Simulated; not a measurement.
Mg3Sb2 (A-La2O3 type, space group P-3m1)

```
CELL_PARAMETERS angstrom
      4.59592     0.00000     0.00000
     -2.29796     3.98018     0.00000
      0.00000     0.00000     7.27158
ATOMIC_POSITIONS crystal
  Sb 0.33333 0.66667 0.22580
  Sb 0.66667 0.33333 0.77420
  Mg 0.00000 0.00000 0.00000
  Mg 0.33333 0.66667 0.63237
  Mg 0.66667 0.33333 0.36763
```

In each cell atom 1 (Sb, nearest neighbour Mg at 2.847 Å; its periodic images, 4.6 Å or more away, move with it) moves by s·(1.000, 0.000, 0.000) (along Cartesian x), the rest being held.

These are PBE (plane waves to 420 eV, PAW, scalar-relativistic) values and carry that method's errors. k mesh 10×10×5 (Γ-centred), Fermi-Dirac smearing 0.05 eV. The energy includes the smearing's −TS. Stress and pressure are positive under compression. F∥ is the force on the atom along that direction. F⊥ is the part of the force across the line. Mg3Sb2 was relaxed with its symmetry unable to fall. Spin-orbit coupling is left out, though Sb is heavy. The zero of ΔE is the undisplaced structure.

| s (Å) | ΔE (meV/cell) | P (GPa) | F∥ (eV/Å) | |F⊥| (eV/Å) |
|---|---|---|---|---|
| -0.850 | 1904 | 6.13 | 5.409 | 3.111 |
| -0.680 | 1120 | 3.90 | 3.852 | 1.825 |
| -0.510 | 580 | 2.17 | 2.541 | 0.950 |
| -0.340 | 241 | 0.96 | 1.501 | 0.398 |
| -0.170 | 57 | 0.24 | 0.686 | 0.096 |
| 0.000 | 0 | 0.01 | 0.000 | 0.002 |
| 0.170 | 57 | 0.24 | -0.686 | 0.096 |
| 0.340 | 241 | 0.96 | -1.501 | 0.398 |
| 0.510 | 580 | 2.17 | -2.541 | 0.950 |
| 0.680 | 1120 | 3.90 | -3.852 | 1.825 |
| 0.850 | 1904 | 6.13 | -5.409 | 3.111 |

Key numbers:

Energy at s = 0.850 Å: 1904 meV/cell
Force along the line at s = -0.850 Å: 5.41 eV/Å
Symmetry of the curve: even: the same for both signs
Shape of the curve: a single well with its minimum at or next to zero displacement
Force constant k = d²E/ds² at s = 0 (finite differences): 3.91 eV/Å²
Harmonic estimate at the end of the scan: ½ks² = 1412 meV/cell against the computed 1904 meV/cell, so the well is stiffer than harmonic there

(For displaced atoms, the force is minus the slope of the energy, and its curvature is a force constant, which sets phonon frequencies.)
